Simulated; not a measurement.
Input file for the program:

Input:
```yaml
crystal:
  lattice:
    - [0.0, 2.5005159269, 2.5005159269]
    - [2.5005159269, 0.0, 2.5005159269]
    - [2.5005159269, 2.5005159269, 0.0]
  atoms:
    - { symbol: Hf, position: [0.0, 0.0, 0.0] }
    - { symbol: O, position: [0.25, 0.25, 0.25] }
    - { symbol: O, position: [0.75, 0.75, 0.75] }
kpoints:
  mp_grid: { grid: [10, 10, 10] }
  band_path:
    path:
      - [[0.0, 0.0, 0.0], [0.5, 0.0, 0.5], [0.625, 0.25, 0.625]]  # Γ-X-U
      - [[0.375, 0.375, 0.75], [0.0, 0.0, 0.0], [0.5, 0.5, 0.5], [0.5, 0.25, 0.75], [0.5, 0.0, 0.5]]  # K-Γ-L-W-X
      - [VBM, CBM]
    npoints: 18
basis: { xc_grid: 2 }
hamiltonian:
  xc: lda
  pseudopotentials: { kind: paw }
scf:
  n_extra_bands: 8
  convergence: { dr2_threshold: 0.0000000001 }
  occupations: { method: fixed }
checkpoint: { write: static.run }
output:
  forces: true
  stress: true
  eigenvalues: true
  cutoff_correction: 700 eV
  dos:
    e_range: [-15.0, 12.0]
    de: 0.05
    nscf_kmesh: { grid: [14, 14, 14] }
    projected: { site_lists: { cell: [Hf, O] } }
```

Output (shortened):

```
Pseudopotential: Hf, paw, valence charge 26
Pseudopotential: O, paw, valence charge 6
Functional definition: SPW92
Crystal: 3 atoms, lattice volume = 31.269 Å³
Basis set: ecut = 420 eV, 609 PW (Γ), exchange–correlation on 48×48×48 points (8 copies of the dense FFT grid, shifted against one another)
Bands: 27, of which v1, the nominal top of the filled ones, is band 19 counted from 1 (18 counted from 0)
Symmetry: 48 space group operations
Space group: Fm-3m (ITA 225), of the structure as read, at distance tolerance 3.2e-5 Å
k-points: 47 of 1000
SCF iter   1: F=—  HF=-16593.010279 eV  |F-HF|=—  |Δ(HF+E_count)|=         —  Δρ=1.88e-2  dr2=9.44e-2  ethr=1.77e-3  ⟨swp⟩=4.0  Hψ=4246  notcnv=0  defer=279
preconditioner: auto → none
SCF iter   2: F=—  HF=-16592.996240 eV  |F-HF|=—  |Δ(HF+E_count)|=   1.40e-2  Δρ=1.26e-2  dr2=3.62e-2  ethr=2.48e-4  ⟨swp⟩=2.0  Hψ=2424  notcnv=0  defer=282
SCF iter   3: F=—  HF=-16592.985828 eV  |F-HF|=—  |Δ(HF+E_count)|=   1.04e-2  Δρ=2.38e-3  dr2=6.05e-4  ethr=9.53e-5  ⟨swp⟩=2.2  Hψ=1854  notcnv=0  defer=282
SCF iter   4: F=—  HF=-16592.985682 eV  |F-HF|=—  |Δ(HF+E_count)|=   1.46e-4  Δρ=5.15e-4  dr2=3.07e-5  ethr=1.59e-6  ⟨swp⟩=2.2  Hψ=1648  notcnv=0  defer=277
SCF iter   5: F=—  HF=-16592.985659 eV  |F-HF|=—  |Δ(HF+E_count)|=   2.32e-5  Δρ=1.00e-4  dr2=1.58e-6  ethr=8.07e-8  ⟨swp⟩=2.0  Hψ=1831  notcnv=0  defer=101
SCF iter   6: F=—  HF=-16592.985656 eV  |F-HF|=—  |Δ(HF+E_count)|=   3.00e-6  Δρ=2.36e-5  dr2=1.75e-7  ethr=4.17e-9  ⟨swp⟩=2.0  Hψ=2055  notcnv=0  defer=88
SCF iter   7: F=—  HF=-16592.985656 eV  |F-HF|=—  |Δ(HF+E_count)|=   8.06e-8  Δρ=4.05e-6  dr2=3.88e-9  ethr=4.61e-10  ⟨swp⟩=2.0  Hψ=1832  notcnv=0  defer=88
SCF iter   8: F=-16592.985656 eV  HF=-16592.985656 eV  |F-HF|=1.82e-11  |Δ(HF+E_count)|=   1.22e-9  Δρ=3.20e-7  dr2=2.56e-11  ethr=1.00e-12  ⟨swp⟩=9.3  Hψ=7349  notcnv=0
SCF 1 converged in 8 iterations: F = -16592.985656 eV  dr2 = 2.56e-11
NSCF: frozen V_eff on 16 k-points
NSCF: frozen V_eff on 16 k-points
NSCF: frozen V_eff on 12 k-points
NSCF: frozen V_eff on 11 k-points
NSCF: frozen V_eff on 3 k-points
NSCF: frozen V_eff on 3 k-points
NSCF: frozen V_eff on 3 k-points
NSCF: frozen V_eff on 3 k-points
NSCF: frozen V_eff on 129 k-points
NSCF: frozen V_eff on 104 k-points
SCF converged after 8 iterations
Free energy (F): -16592.985656 eV
Harris-Foulkes:  -16592.985656 eV  (|F-HF|=1.82e-11)
Internal energy: -16592.985656 eV  (E = F + TS)
E sigma→0 (E₀):  -16592.985656 eV
Estimated correction to a cutoff of 700 eV: -0.021947 eV
Fermi energy:    16.515568 eV
--- Per-component energies (eV) ---
  E_band       = 74.095360
  E_kinetic    = 773.148241
  E_local      = -5630.347638  (includes V_loc(G=0)·N_el)
  E_nonlocal   = -1131.319889
  E_hartree    = 2586.804896
  E_xc         = -443.483867
  E_vxc        = -454.351495  (∫ρ·V_xc dr)
  E_paw        = -6979.758778  (= ΣΔE_a)
  E_vpaw       = 1343.351005  (= ΣTr[D̂ρ^β])
  E_aug_tail   = 0.005018  (compensation charges beyond the density's cutoff)
  E_ewald      = -5770.684723
  E_core_change = 2.651086  (= ΣΔE_core)
  E_smearing   =  0.000000  (= −TS)
  E_closure    =  0.000000  (closes the sum)
  Σ components = -16592.985656   (vs F -16592.985656, Δ=0.00e0)
  [band-id]    e_kinetic+e_local+e_nonlocal+2·e_hartree+e_vxc+e_vpaw+e_augmentation_tail = 74.095033   (vs E_band 74.095360, Δ=-3.27e-4)
--- Forces (eV/Å), atoms counted from 1 ---
  atom   1  Hf     0.00000000     0.00000000     0.00000000
  atom   2  O      0.00000000     0.00000000     0.00000000
  atom   3  O      0.00000000     0.00000000     0.00000000
  max |Σ_I F_I| component: 5.78e-18 eV/Å
--- Stress (GPa, compression-positive) ---
       -0.004226       0.000000       0.000000
        0.000000      -0.004226       0.000000
        0.000000       0.000000      -0.004226
  P = ⅓ Tr σ = -0.0042 GPa (-0.042 kbar)
--- Band table (eV; the first three rows and the last of 47) ---
  k-point 0: bands = ["-44.2773", "-12.8533", "-12.8533", "-12.8533", "-2.2943", "0.8660", "5.7876", "5.7876", "5.7876", "5.8651", "5.8651", "5.8651", "6.1140", "10.7890", "10.7890", "10.7890", "15.8670", "15.8670", "15.8670", "20.2781", "20.2781", "22.4442", …
  k-point 1: bands = ["-44.2756", "-12.9095", "-12.8593", "-12.8593", "-2.1405", "0.7576", "5.7902", "5.7902", "5.7903", "5.8602", "5.8602", "5.8652", "6.0724", "10.8962", "10.8962", "11.1071", "15.5550", "15.6535", "15.6535", "20.5009", "20.5009", "22.8540", …
  k-point 2: bands = ["-44.2711", "-13.0516", "-12.8750", "-12.8750", "-1.7446", "0.5070", "5.7964", "5.7964", "5.7991", "5.8493", "5.8493", "5.8655", "5.9896", "11.1784", "11.1784", "11.8979", "14.8486", "15.2089", "15.2089", "20.9241", "20.9241", "23.5540", …
  k-point 46: bands = ["-44.2531", "-13.2852", "-13.1568", "-13.0110", "-0.2023", "-0.0305", "5.8123", "5.8169", "5.8230", "5.8261", "5.8279", "5.8487", "5.8659", "10.5433", "11.5441", "13.5155", "14.1009", "14.9545", "16.3131", "21.1189", "21.7797", …
```

Cost: around 13 core-seconds (rough) on shared cores.

This is a known high-temperature phase of the composition, computed here at zero pressure and temperature. The cell was relaxed with LDA under the symmetry of its start. At this level the phase is dynamically unstable (imaginary phonons). No spin polarisation was allowed. Scalar-relativistic: spin–orbit coupling is off unless named, which matters more the heavier the elements.

Potentials: the later of the program's two PAW sets.

The program is a plane-wave DFT code.
